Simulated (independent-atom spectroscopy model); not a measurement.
**X-ray reflectivity of Al₂O₃ / MgO**

Model calculation of the specular X-ray reflectivity by Parratt recursion with Névot-Croce roughness and Henke factors; no beam divergence or background; θ is the grazing angle of incidence, not 2θ. Photon energy 8047.8 eV; layers from the top.

```
layer  density (g/cm³)  thickness (nm)  roughness of its top (nm)
Al₂O₃             3.45            10.5                       0.83
  MgO             3.58       substrate                       0.74
```

```tsv
θ (°)	log₁₀ R
0.1	0.00
0.15	-0.01
0.2	-0.01
0.25	-0.02
0.3	-0.90
0.35	-1.44
0.4	-1.74
0.45	-1.98
0.5	-2.22
0.55	-2.46
0.6	-2.71
0.65	-2.94
0.7	-3.13
0.75	-3.27
0.8	-3.40
0.85	-3.53
0.9	-3.69
0.95	-3.86
1	-4.05
1.05	-4.24
1.1	-4.39
1.15	-4.51
1.2	-4.62
1.25	-4.74
1.3	-4.87
1.35	-5.04
1.4	-5.23
1.45	-5.42
1.5	-5.58
1.55	-5.71
1.6	-5.82
1.65	-5.93
1.7	-6.07
1.75	-6.23
1.8	-6.43
1.85	-6.64
1.9	-6.84
1.95	-6.99
2	-7.10
2.05	-7.21
```

The reflectivity stays below one half from 0.3° on. Away from its ends the grid shows no minima deeper than 0.02 in log₁₀ R, and log₁₀ R is -7.2 at 2.05°.
